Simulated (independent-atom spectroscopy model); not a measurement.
# X-ray reflectivity of Zr / W / GaAs

Calculated: specular X-ray reflectivity by Parratt recursion with Névot-Croce roughness and Henke factors; no beam divergence or background; θ is the grazing angle of incidence, not 2θ. Photon energy 8047.8 eV; layers from the top.

```
layer  density (g/cm³)  thickness (nm)  roughness of its top (nm)
   Zr             5.66            2.89                       0.73
    W            17.33            4.13                       0.93
 GaAs             5.32       substrate                       0.37
```

```
θ (°)  log₁₀ R
  0.1    -0.01
 0.15    -0.02
  0.2    -0.03
 0.25    -0.04
  0.3    -0.07
 0.35    -0.15
  0.4    -0.24
 0.45    -0.35
  0.5    -0.49
 0.55    -0.67
  0.6    -0.89
 0.65    -1.14
  0.7    -1.40
 0.75    -1.67
  0.8    -1.92
 0.85    -2.12
  0.9    -2.28
 0.95    -2.41
    1    -2.55
 1.05    -2.71
  1.1    -2.91
 1.15    -3.17
  1.2    -3.48
 1.25    -3.80
  1.3    -3.90
 1.35    -3.77
  1.4    -3.62
 1.45    -3.52
  1.5    -3.47
 1.55    -3.48
  1.6    -3.52
 1.65    -3.60
  1.7    -3.71
 1.75    -3.84
  1.8    -4.00
 1.85    -4.16
  1.9    -4.30
 1.95    -4.41
    2    -4.47
 2.05    -4.50
  2.1    -4.52
 2.15    -4.55
  2.2    -4.59
 2.25    -4.65
  2.3    -4.72
 2.35    -4.80
  2.4    -4.89
 2.45    -4.98
  2.5    -5.05
 2.55    -5.12
  2.6    -5.18
 2.65    -5.23
  2.7    -5.28
 2.75    -5.34
  2.8    -5.39
 2.85    -5.46
  2.9    -5.52
 2.95    -5.60
    3    -5.67
 3.05    -5.74
```

The reflectivity stays below one half from 0.45° on. Away from its ends the grid shows 1 minimum deeper than 0.02 in log₁₀ R, and log₁₀ R is -5.7 at 3.05°.
